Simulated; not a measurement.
BP (wurtzite, P6_3mc) at seven volumes, PBEsol in a plane-wave PAW code, shape and atoms relaxed at each. One row is withheld.

| V (Å³/atom) | P (GPa) |
|---|---|
| 10.505 | 19.13 |
| 10.851 | ? |
| 11.197 | 5.48 |
| 11.544 | -0.01 |
| 11.890 | -4.76 |
| 12.236 | -8.87 |
| 12.583 | -12.43 |

Problem. Fit the shown pressures and predict the withheld one.

Solution. P = (3/2)B₀(x^(7/2) − x^(5/2))[1 + (3/4)(B′ − 4)(x − 1)] with x = (V₀/V)^(2/3). Least squares on the six rows gives V₀ = 11.543 Å³/atom, B₀ = 170 GPa, B′ = 3.79. At V = 10.851, x = 1.0421 and P = 11.81 GPa. The run itself gave 11.81 GPa.

The first step of the workflow began from a Materials Project structure, measured or hypothetical; the Crystallography Open Database copy checked does not list it. It is not the phase usual at ambient conditions (space group No. 216). The PBEsol relaxation kept the symmetry of its start; its stability against distortions is not shown here.

Potentials: the earlier of the program's two PAW sets. The files were generated under PBE; for other functionals the program regenerates the frozen cores, and for LDA and PBEsol the local potential too.
